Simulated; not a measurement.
SiSe$_{2}$:
```yaml
crystal:
  lattice:
    - [-2.99366, 4.87288, 2.92387]
    - [2.99366, -4.87288, 2.92387]
    - [2.99366, 4.87288, -2.92387]
  atoms:
    - { symbol: Se, position: [0.87708, 0.78663, 0.66371] }
    - { symbol: Se, position: [0.37708, 0.71337, 0.09046] }
    - { symbol: Se, position: [0.62292, 0.28663, 0.90954] }
    - { symbol: Se, position: [0.12292, 0.21337, 0.33629] }
    - { symbol: Si, position: [0.75000, 0.75000, 0.00000] }
    - { symbol: Si, position: [0.25000, 0.25000, 0.00000] }
```

This is the r²SCAN+D4-relaxed structure.

**Question.** All from plane-wave PAW r²SCAN+D4, unless another level is named. Give the electron effective mass.

**Answer.** 0.47, 0.60, 2.1 mₑ (principal values).

**Question.** What about the HSE06 gap on the r²SCAN+D4 cell?

**Answer.** 2.69 eV.

**Question.** Give the smallest direct gap on the standard path.

**Answer.** 2.32 eV.

Space group Ibam. Symmetry was held in the r²SCAN+D4 relaxation; of distortions, only those at the zone centre were tested. Spin–orbit coupling is left out wherever it is not named.

Potentials: the later of the program's two PAW sets.
